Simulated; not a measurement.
## ErGaP2: competing structures

Level of theory: DFT PBE, scalar-relativistic, plane waves, PAW, and for the lanthanide a 4f-in-core norm-conserving potential. Settings: cutoff 770 eV, Γ-centred meshes spaced at most about 0.3 Å⁻¹, and about 0.25 Å⁻¹ or finer for metals (2π included), Gaussian smearing. No spin polarisation.

The zero of energy is the elements' standard structures at the same level; no fitted shifts are applied. The references include black phosphorus.

All energies are static (0 K, no zero-point motion). The comparison covers the computed candidates alone. Kohn–Sham gaps at this level usually fall short of measured ones. The reference form of P is held partly by dispersion forces, which this level lacks.

Invented guesses were relaxed alike, and ends that match in structure were merged. ΔE counts from the first row. Coordination counts P atoms around Er and Ga (those within 1.25 times the shortest such distance or 1.15 times the sum of covalent radii; the shortest distance is added where it is long for a bond). The ends were matched against large subsets of the Crystallography Open Database and the Materials Project, so a missing match doesn't prove that a structure is unreported.

| # | reached from | type and space group | atoms | Å³/atom | coordination | ΔE (meV/atom) | gap on mesh (eV) | in databases |
| --- | --- | --- | --- | --- | --- | --- | --- | --- |
| 1 | NaLaS2 type (P4/mmm) | P4/mmm (No. 123) | 4 | 20.5 | Er 6, Ga 6 from 2.7 Å | 0 | 0.00 | no match |
| 2 | RbHoS2 type (R-3m) | R-3m (No. 166) | 4 | 19.8 | Er 6, Ga 6 | 25 | 0.00 | no match |
| 3 | MgCdTe2 type (P-4m2) | P-4m2 (No. 115) | 4 | 25.6 | Er 4, Ga 4 | 47 | 0.33 | no match |
| 4 | TaPbSe2 type (P-6m2) | P-6m2 (No. 187) | 4 | 28.1 | Er 6, Ga 2 | 200 | 0.34 | no match |
| 5 | random cell | P6/mmm (No. 191) | 4 | 29.4 | Er 6, Ga 12 from 4.0 Å | 923 | 0.00 | no match |

The lowest: Space group P4/mmm (No. 123), tetragonal, a = 3.833 Å, c = 5.592 Å. Er is surrounded by 6 P at 2.71–2.80 Å; Ga is surrounded by 6 P at 2.71–2.80 Å; around P on its first site lie 4 Er at 2.71 Å and 2 Ga at 2.80 Å; P on its second site is surrounded by 4 Ga at 2.71 Å and 2 Er at 2.80 Å. Its energy over the elements is −0.66 eV/atom. It lies below the elements, which doesn't yet make it stable against other compounds or structures. An observed structure of this formula, if there is one, may be missing.

```
Er Ga P
1.0
     3.83277    0.00000    0.00000
     0.00000    3.83277    0.00000
     0.00000    0.00000    5.59194
Er Ga P
1 1 2
Direct
  0.50000 0.50000 0.50000
  0.00000 0.00000 0.00000
  0.00000 0.00000 0.50000
  0.50000 0.50000 0.00000
```

The second: Space group R-3m (No. 166), trigonal, a = 3.838 Å, c = 18.605 Å. Er is surrounded by 6 P at 2.79 Å; Ga is surrounded by 6 P at 2.62 Å; P has 3 Ga at 2.62 Å and 3 Er at 2.79 Å. Counting P atoms around Er and Ga, the first has Er 6, Ga 6 from 2.7 Å and the second has Er 6, Ga 6. Cells relaxed within their symmetry can be saddle points. Some types were kept out of the candidates beforehand, so the set may lack a known form.

The lanthanide is trivalent by construction, without f bands, f moments or other valences. The reference runs of the other elements, and any phases without the lanthanide, used 420 eV, which shifts energies against them by under 10 meV/atom. The lanthanide's reference is the lowest of its hcp, dhcp and fcc cells.
